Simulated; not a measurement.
The cell below belongs to a search over invented structures; it isn't taken from experiment.

Input and command of a plane-wave DFT calculation:

```yaml
crystal:
  lattice:
    - [5.43136205, 0.0, 0.0]
    - [0.0, 5.43136205, 0.0]
    - [0.0, 0.0, 6.26399929]
  atoms:
    - { symbol: In, position: [0.25, 0.75, 0.5] }
    - { symbol: In, position: [0.75, 0.25, 0.5] }
    - { symbol: In, position: [0.75, 0.75, 0.5] }
    - { symbol: In, position: [0.25, 0.25, 0.5] }
    - { symbol: As, position: [0.5, 0.0, 0.70102563] }
    - { symbol: As, position: [0.0, 0.5, 0.29897437] }
basis:
  ecutwfc: 420
kpoints:
  mp_grid: { grid: [3, 3, 3] }
hamiltonian:
  xc: pbe
scf:
  occupations: { method: gaussian, width: 0.2 }
  lower_state_search: "off"
output:
  forces: true
  stress: true
  eigenvalues: true
relax:
  adjacent_minimum: "off"
  f_tol: 0.08
  max_steps: 16
  cell: { stress_tol: 0.8 }
```

```bash
dft run input.yaml --threads 1 --pin off --max-ram 2560MiB --backend cpu --events-out ev --progress --plain --runs-dir out
```

Processor: Intel(R) Xeon(R) Platinum 8259CL CPU @ 2.50GHz (Skylake/Cascade Lake), 1 thread, on a host shared with other jobs.

Q: How long does it run, and how much memory does it take?

A: About 82 s, peak memory 0.51 GiB. It solves 50 bands at 6 k points (after reduction by symmetry) with about 3147 plane waves (on the last cell), in 107 SCF iterations over 16 ionic steps.
